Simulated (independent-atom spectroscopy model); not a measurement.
X-ray reflectivity of MgO / In / HfO₂ / C / GaAs

Simulated: specular X-ray reflectivity by Parratt recursion with Névot-Croce roughness and Henke factors; no beam divergence or background; θ is the grazing angle of incidence, not 2θ. Photon energy 17479.3 eV; layers from the top.

```tsv
layer	density (g/cm³)	thickness (nm)	roughness of its top (nm)
MgO	3.08	1.81	0.12
In	7.31	14.9	0.18
HfO₂	9.1	30	0.76
C	1.88	13	0.96
GaAs	5.32	substrate	0.24
```

```csv
θ (°),log₁₀ R
0.06,-0.01
0.07,-0.01
0.08,-0.01
0.09,-0.01
0.1,-0.01
0.11,-0.02
0.12,-0.02
0.13,-0.02
0.14,-0.03
0.15,-0.04
0.16,-0.07
0.17,-0.15
0.18,-0.82
0.19,-1.09
0.2,-1.10
0.21,-0.84
0.22,-1.27
0.23,-1.55
0.24,-1.31
0.25,-2.48
0.26,-1.85
0.27,-1.78
0.28,-3.33
0.29,-1.95
0.3,-1.85
0.31,-2.26
0.32,-2.50
0.33,-2.57
0.34,-2.51
0.35,-2.55
0.36,-3.58
0.37,-2.91
0.38,-2.52
0.39,-3.04
0.4,-3.41
0.41,-2.57
0.42,-2.65
0.43,-3.60
0.44,-3.57
0.45,-3.14
0.46,-3.56
0.47,-4.72
0.48,-4.42
0.49,-5.49
0.5,-3.85
0.51,-3.74
0.52,-4.41
0.53,-3.82
0.54,-3.46
0.55,-3.59
0.56,-4.03
0.57,-4.10
0.58,-3.97
0.59,-3.94
0.6,-4.14
0.61,-5.11
0.62,-4.71
0.63,-4.35
0.64,-5.07
0.65,-4.77
```

The reflectivity stays below one half from 0.18° on. Away from its ends the grid shows 14 minima deeper than 0.02 in log₁₀ R, and log₁₀ R is -4.8 at 0.65°. Above the critical angle this step would barely resolve the fastest fringes.
